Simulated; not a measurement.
A distorted cell of Mg2Ge (anti-fluorite):

```
CELL_PARAMETERS angstrom
      0.00000     3.21058     3.21058
      3.21058     0.00000     3.21058
      3.21058     3.21058     0.00000
ATOMIC_POSITIONS crystal
  Ge 0.00000 0.00000 0.00000
  Mg 0.39328 0.39328 0.30935
  Mg 0.75000 0.75000 0.75000
```

Method: PBE (plane waves to 420 eV, PAW, scalar-relativistic). k mesh 7×7×7 (Γ-centred), Fermi-Dirac smearing 0.05 eV. E stands for the smeared free energy. Stress and pressure are positive under compression. As the smearing reaches across the gap at some points, energies and forces of such displacements shift with the k mesh and the smearing. Mg2Ge was relaxed with its symmetry unable to fall. The PAW data are the program's earlier set.

**Question.** What forces act on the atoms (eV/Å, Cartesian)?

**Answer.** 
| atom | Fx | Fy | Fz |
|---|---|---|---|
| Ge1 | -0.392 | -0.392 | 0.485 |
| Mg2 | 0.329 | 0.329 | -2.029 |
| Mg3 | 0.063 | 0.063 | 1.544 |

**Question.** What is the stress tensor (GPa)?

**Answer.** 
```
    5.6     -2.6     -4.1
   -2.6      5.6     -4.1
   -4.1     -4.1      8.5
```
The pressure, a third of the trace, is 6.6 GPa.

**Question.** In it atom 2 sits (0.651, 0.651, 0.920) Å away from its relaxed site. What is its energy relative to the relaxed cell?

**Answer.** 1388 meV/cell.

(For displaced atoms, the force is minus the slope of the energy, and its curvature is a force constant, which sets phonon frequencies.)
